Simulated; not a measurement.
Data:

MgCO₃:
```cif
data_C2Mg2O6
_chemical_formula_sum 'Mg2 C2 O6'
_space_group_name_H-M_alt 'P 1'
_space_group_IT_number 1
_cell_length_a 5.75180
_cell_length_b 5.75180
_cell_length_c 5.75180
_cell_angle_alpha 48.085
_cell_angle_beta 48.085
_cell_angle_gamma 48.085
loop_
_space_group_symop_operation_xyz
  'x, y, z'
loop_
_atom_site_label
_atom_site_type_symbol
_atom_site_fract_x
_atom_site_fract_y
_atom_site_fract_z
_atom_site_occupancy
Mg1 Mg 0.00000 0.00000 0.00000 1
Mg2 Mg 0.50000 0.50000 0.50000 1
C1 C 0.25000 0.25000 0.25000 1
C2 C 0.75000 0.75000 0.75000 1
O1 O 0.25000 0.97394 0.52606 1
O2 O 0.75000 0.02606 0.47394 1
O3 O 0.52606 0.25000 0.97394 1
O4 O 0.47394 0.75000 0.02606 1
O5 O 0.97394 0.52606 0.25000 1
O6 O 0.02606 0.47394 0.75000 1
```

This is the PBE-relaxed structure.

All from plane-wave PAW PBE, unless another level is named. Give the smallest direct gap on the standard path.

5.67 eV.

What about the formation energy from the elements (no fitted shifts)?

-2.02 eV/atom.

And the band gap?

5.02 eV (indirect).

Predict the conduction-band minimum.

on the Γ–T line, 70 % of the way from Γ (2 equivalent valleys).

Space group R-3c. The workflow started from a Materials Project entry (that database holds measured and hypothetical structures alike); the Crystallography Open Database files this formula in space group No. 167, but the cells were not matched. Whether it is the stable phase at ambient conditions was not checked. The cell was relaxed with PBE under the symmetry of its start; whether a distortion lowers the energy is not shown. The references are the lowest solids computed at this level, not always the standard phases (solids in place of the gases).

Potentials: the later of the program's two PAW sets.
